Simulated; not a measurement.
HgS:
```cif
data_Hg3S3
_chemical_formula_sum 'Hg3 S3'
_space_group_name_H-M_alt 'P 1'
_space_group_IT_number 1
_cell_length_a 4.20079
_cell_length_b 4.20079
_cell_length_c 9.57356
_cell_angle_alpha 90.000
_cell_angle_beta 90.000
_cell_angle_gamma 120.000
loop_
_space_group_symop_operation_xyz
  'x, y, z'
loop_
_atom_site_label
_atom_site_type_symbol
_atom_site_fract_x
_atom_site_fract_y
_atom_site_fract_z
_atom_site_occupancy
Hg1 Hg 0.73281 0.00000 0.66667 1
Hg2 Hg 0.00000 0.73281 0.33333 1
Hg3 Hg 0.26719 0.26719 0.00000 1
S1 S 0.48366 0.00000 0.16667 1
S2 S 0.00000 0.48366 0.83333 1
S3 S 0.51634 0.51634 0.50000 1
```

Relaxed with r²SCAN+D4.

Problem. Decompose the optical modes at the zone centre into irreducible representations, and say which are infrared and Raman allowed.

Solution. Point group 32: Γ_opt = 2A1 + 3A2 + 5E. Infrared: A2, E. Raman: A1, E.

Problem. Assign frequencies (DFPT, r²SCAN+D4 in a plane-wave PAW code; without the LO–TO term).

Solution. A2 36, E 44, A1 46, E 87, A2 102, E 106, A1 263, E 287, A2 340, E 343 cm⁻¹.

Space group P3_221. The r²SCAN+D4 relaxation kept the symmetry of its start; of distortions, only those at the zone centre were tested. Spin–orbit coupling is left out wherever it is not named.

Potentials: the later of the program's two PAW sets.
